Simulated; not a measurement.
Zr (bcc (W type), Im-3m) at seven volumes, DFT-PBEsol with PAW potentials, scaled uniformly. One row is withheld.

```tsv
V (Å³/atom)	P (GPa)
19.869	9.84
20.524	6.19
21.179	?
21.834	0.00
22.489	-2.62
23.144	-4.94
23.799	-7.00
```

Q: Fit the shown pressures and predict the withheld one.

A: P = (3/2)B₀(x^(7/2) − x^(5/2))[1 + (3/4)(B′ − 4)(x − 1)] with x = (V₀/V)^(2/3). Least squares on the six rows gives V₀ = 21.833 Å³/atom, B₀ = 91.9 GPa, B′ = 2.79. At V = 21.179, x = 1.0205 and P = 2.92 GPa. The run itself gave 2.94 GPa.

This is a known high-temperature phase of the composition, computed here at zero pressure and temperature. The cell was relaxed with PBEsol under the symmetry of its start. At this level the phase is dynamically unstable (imaginary phonons). No spin polarisation was allowed.

Potentials: the earlier of the program's two PAW sets. The files were generated under PBE; for other functionals the program regenerates the frozen cores, and for LDA and PBEsol the local potential too.
